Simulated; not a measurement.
## Pressure against volume in V2O5

The cell was found from a structure generator's guess, not taken from experiment.

Level of theory: DFT PBE, scalar-relativistic, plane waves, PAW. Plane waves to 420 eV, a 6×6×10 mesh through Γ for the 7-atom cell and 0.01 eV Gaussian smearing; no spin polarisation.

```cif
data_structure
_symmetry_space_group_name_H-M 'P-62m'
_symmetry_Int_Tables_number 189
_cell_length_a 6.0678
_cell_length_b 6.0678
_cell_length_c 3.6544
_cell_angle_alpha 90.000
_cell_angle_beta 90.000
_cell_angle_gamma 120.000
_cell_volume 116.52
loop_
_atom_site_label
_atom_site_type_symbol
_atom_site_symmetry_multiplicity
_atom_site_Wyckoff_symbol
_atom_site_fract_x
_atom_site_fract_y
_atom_site_fract_z
_atom_site_occupancy
V1 V 2 d 0.33333 0.66667 0.50000 1
O1 O 2 c 0.33333 0.66667 0.00000 1
O2 O 3 g 0.00000 0.55429 0.50000 1
```

The cell was set to several volumes, with shape and atoms relaxed at each where symmetry leaves them free. Pressure is positive in compression, and energies count from the lowest row.

| row | V (Å³/atom) | P (GPa) | ΔE (meV/atom) | gap on mesh (eV) |
| --- | --- | --- | --- | --- |
| 1 | 14.649 | 2.51 | 13.7 | 0.28 |
| 2 | 15.148 | 1.71 | 7.2 | 0.26 |
| 3 | 15.648 | ? | ? | ? |
| 4 | 16.147 | 0.51 | 0.6 | 0.22 |
| 5 | 16.646 | -0.01 | 0.0 | 0.19 |
| 6 | 17.146 | -0.58 | 0.9 | 0.17 |
| 7 | 17.645 | -3.31 | 6.0 | 0.15 |
| 8 | 18.311 | -7.37 | 28.4 | 0.13 |

Q: Find B = −V·ΔP/ΔV from rows 4 and 6 and from rows 1 and 2, and from the two its slope B′ and its value B0 at zero pressure.

A: Rows 4 and 6 give −(16.147 + 17.146)/2 × (-0.58 − (0.51))/(17.146 − 16.147) = 18.2 GPa at a mean pressure of -0.03 GPa. Rows 1 and 2 give −(14.649 + 15.148)/2 × (1.71 − (2.51))/(15.148 − 14.649) = 23.9 GPa at a mean pressure of 2.11 GPa. So B′ = (23.9 − 18.2)/(2.11 − (-0.03)) = 2.66 and B0 = 18.2 − 2.66 × (-0.03) = 18.3 GPa. A third-order Birch–Murnaghan fit to all the energies gives B0 = 41.8 GPa and B′ = -9.7, with a misfit of 1.5 meV/atom rms that points to a change of structure or state along the series.

Q: Estimate the pressure and energy of row 3.

A: From row 5, V0 = 16.646 × (1 + (-0.01)/18.3) = 16.637 Å³/atom. Murnaghan's form P = (B0/B′)·[(V0/V)^B′ − 1] gives (18.3/2.66) × [(16.637/15.648)^2.66 − 1] = 1.22 GPa; the computed pressure is 1.06 GPa, so the estimate is off by +0.16 GPa. The work of compression from row 4, with the mean of the two pressures, gives ΔE = 0.6 + (1.22 + 0.51)/2 × (16.147 − 15.648)/160.2 × 1000 = 3.3 meV/atom (1 eV/Å³ = 160.2 GPa); the computed value is 2.9 meV/atom.

Q: Fit the gap against pressure through the other rows and estimate it at the computed pressure of row 3.

A: Over the 7 rows the mean pressure is -0.9343 GPa and the mean gap is 0.200 eV. The sums of products of deviations are S_xx = 68.98 and S_xy = 1.013, so the slope is 1.013/68.98 = 0.01469 (r = 0.89, rms misfit 0.02 eV). At 1.06 GPa the line gives 0.200 + (0.01469) × (1.06 − -0.9343) = 0.23 eV. The computed value is 0.24 eV, so the line is off by -0.01 eV, no more than the largest miss among the fitted rows (0.04 eV). The rows follow a line poorly: the gap bends, or the lowest transition changes along the series.

Kohn–Sham gaps at this level usually fall short of measured ones. No Hubbard U is applied to the 3d shell of V. Trial moments died out on the coarse mesh, so the last step has no spin; another magnetic start might hold. Small gaps are read on the mesh alone, and bands can cross between its points. All volumes keep the k mesh of the relaxed cell. Symmetry constrained the relaxation, so the result can be a saddle point. Another cell of V2O5 relaxed alike, in Imm2, lies 165 meV/atom lower, so this cell isn't the stable form at this level.

Wall time of the runs with 7 atoms in the input, where recorded: PBE single point, 26 s; PBE cell relaxation (2 runs), 44 s to 3.2 min each; PBE fixed-volume relaxation (7 runs), 80 s to 2.3 min each. They ran on one thread of AMD EPYC 9R45 (Zen 5) or Arm Neoverse V1. Launch command: `dft run input.yaml --threads 1 --pin off --max-ram 2560MiB --backend cpu --events-out ev --progress --plain --runs-dir out`. This isn't a like-for-like benchmark. The hosts were shared with other jobs. The program was a development build.
